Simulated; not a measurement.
Problem. Tb in space group P6_3/mmc (No. 194; Tb on 4f, Tb on 2b) is relaxed in a ferrimagnetic state with DFT-PBEsol with PAW potentials. What lattice parameters of the conventional cell result?

Solution. a = 3.440 Å, c = 16.793 Å.

These are the values of the symmetrised cell.

The workflow started from a Materials Project entry (that database holds measured and hypothetical structures alike). Its sites differ from those of the usual phase in this space group: another stacking or structure type. The PBEsol relaxation kept the symmetry of its start, as lowered by the spin order; its stability against distortions is not shown here. The final state is ferrimagnetic (the 4f sites opposite to the 2b sites), not a proven ground state; real Tb is ferromagnetic at low temperature. The 4f shell is in the valence, and the state reached may lie above the lowest one. The program gave a warning on the electronic state, which may not be the lowest. No Hubbard U is applied, and the volume per atom comes out well below that of real Tb. Axis ratios of metals converge slowly with the k-mesh, so a and c are less sure than the volume. Scalar-relativistic: spin–orbit coupling is off unless named, which matters more the heavier the elements.

Potentials: the later of the program's two PAW sets.
